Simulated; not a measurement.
The relaxed structure here is a generated cell of Zr3Si: the first start was made by a random draw of sites in a space group, and the end was not matched to a known phase here, so it may be hypothetical.

The end point of a relaxation of Zr₃Si. Space group Pm-3m (No. 221), Cu3Au type. The numbers are results of r2SCAN (plane waves to 500 eV, PAW, scalar-relativistic), not measurements.

Space group Pm-3m (No. 221); a = b = c = 4.305 Å, α = β = γ = 90.00°

```csv
atom,site,symmetry,x,y,z
Si,1b,m-3m,0.5000,0.5000,0.5000
Zr,3d,4/mm.m,0.0000,0.0000,0.5000
```

For Zr3Si, the volume per atom comes out as 19.94 Å³, the density is 6.28 g/cm³ and the band gap comes out as zero (metallic). The density of states at the Fermi level is about 0.75 states/eV/atom (0.05 eV Fermi–Dirac broadening, 11×11×11 k-mesh). The shortest distances is Si–Zr 3.04 Å; Zr–Zr 3.04 Å and the k-mesh is 11×11×11.

No spin polarisation in the result.

The run could not lose the symmetry of its start; a randomly shaken copy of 8 atoms returns to this structure.

All atoms sit on sites fixed by symmetry, so only the cell could relax.
